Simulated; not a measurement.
## Computed properties of SnO

SnO (zinc blende, F-43m), a = b = c = 5.411 Å, α = β = γ = 90.00°; the cell used has 2 atoms.

Space group F-43m (No. 216), zinc blende; conventional cell a = b = c = 5.4105 Å, α = β = γ = 90.00°.

Method: plane-wave PAW r²SCAN. Geometry: relaxed at this level of theory. Other levels are named where they apply.

**Cell and energy**

```json
{
 "volume_per_atom": "19.80 Å³",
 "density": "5.65 g/cm³",
 "Formation energy from the elements (no fitted shifts)": "-0.70 eV/atom"
}
```

**Electronic structure**

```json
{
  "electronic_character": "metallic (no gap)",
  "Density of states at the Fermi level": "0.20 states/eV per atom (mean over ±0.08 eV)",
  "Gap with spin–orbit coupling": "none (metallic)"
}
```

**Mechanics**

```json
{
 "Bulk modulus (Birch–Murnaghan fit)": "66.1 GPa",
 "Pressure derivative B′": "3.4",
 "Elastic constants (relaxed ions, GPa)": "C11 = 66.6, C12 = 66.2, C44 = -47.1",
 "mechanical_stability": "unstable (C has a negative eigenvalue)"
}
```

**Charges**

```json
{
  "bader_charges": "O -1.29, Sn +1.29 e"
}
```

The start of the workflow was typed in or built on a structure type; neither database checked (COD, Materials Project) lists it. It is not the phase usual at ambient conditions (space group No. 129). Symmetry was held in the r²SCAN relaxation. The volume moved by 18 % from the start of the relaxation. As this level gives no gap, shear constants depend on the k-mesh and smearing (Fermi–Dirac, 0.1 eV here). The references are the lowest solids computed at this level, not always the standard phases (solids in place of the gases). Spin–orbit coupling is left out wherever it is not named.

Potentials: the earlier of the program's two PAW sets. The files were generated under PBE; for other functionals the program regenerates the frozen cores, and for LDA and PBEsol the local potential too.
